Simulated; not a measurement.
Here is the system:

SiO$_{2}$:
```xyz
6
Lattice="2.6128 0.0000 0.0000 -1.3064 2.2628 0.0000 0.0000 0.0000 9.8788" Properties=species:S:1:pos:R:3 pbc="T T T"
Si     0.0000     1.5085     2.4697
Si     1.3064     0.7543     7.4091
O      0.0000     1.5085     6.3241
O      1.3064     0.7543     1.3847
O      1.3064     0.7543     3.5548
O      0.0000     1.5085     8.4942
```

This is the PBE+D3(BJ)-relaxed structure. x, y and z are the axes in which the lattice vectors are written.

### Question
All from PBE+D3(BJ) in a plane-wave PAW code, unless another level is named. Give the electron effective mass.

### Answer
0.32, 0.32, 0.83 mₑ (principal values).

### Question
And the formation energy from the elements (no fitted shifts)?

### Answer
-1.73 eV/atom.

### Question
Next, the valence-band maximum?

### Answer
off the standard path, at k = (0.255, 0.271, 0.000).

### Question
Predict the weight of the valence-edge state by species (Voronoi cells).

### Answer
O 97 %, Si 3 %.

### Question
Next, the weight of the conduction-edge state by species (Voronoi cells)?

### Answer
O 62 %, Si 38 %.

Space group P6_3/mmc. The cell is a constructed one: a structure type filled with these elements; the Crystallography Open Database files this formula in space group No. 194, but the cells were not matched. It is not the phase usual at ambient conditions (space group No. 92, 152, 154). Symmetry was held in the PBE+D3(BJ) relaxation. At this level the phase is dynamically unstable (imaginary phonons). The volume moved by 33 % from the start of the relaxation. The references are the lowest solids computed at this level, not always the standard phases (solids in place of the gases).

Potentials: the later of the program's two PAW sets.

Edges and masses are those of Kohn–Sham bands, whose gap is no quasiparticle gap.
